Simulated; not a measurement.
AlAs:
```yaml
crystal:
  lattice:
    - [0.00000, 2.81442, 2.81442]
    - [2.81442, 0.00000, 2.81442]
    - [2.81442, 2.81442, 0.00000]
  atoms:
    - { symbol: Al, position: [0.00000, 0.00000, 0.00000] }
    - { symbol: As, position: [0.25000, 0.25000, 0.25000] }
```

Tensor components refer to the Cartesian frame of this cell.

Task: Give the high-frequency dielectric tensor and the Born effective charge tensors of the independent atoms from DFPT, DFT-LDA with PAW potentials.

Result: 
ε∞:
```
9.44  0.00  0.00
0.00  9.44  0.00
0.00  0.00  9.44
```
Z* of atom 1 (Al), rows: field, columns: displacement, in e:
```
2.15  0.00  0.00
0.00  2.15  0.00
0.00  0.00  2.15
```
Z* of atom 2 (As), rows: field, columns: displacement, in e:
```
-2.15   0.00   0.00
 0.00  -2.15   0.00
 0.00   0.00  -2.15
```

Born charges measure polarisation by displacement.

Space group F-43m (zinc blende). Symmetry was held in the LDA relaxation; phonons on a q-mesh show no instability. Spin–orbit coupling is left out wherever it is not named.

Potentials: the earlier of the program's two PAW sets. The files were generated under PBE; for other functionals the program regenerates the frozen cores, and for LDA and PBEsol the local potential too.
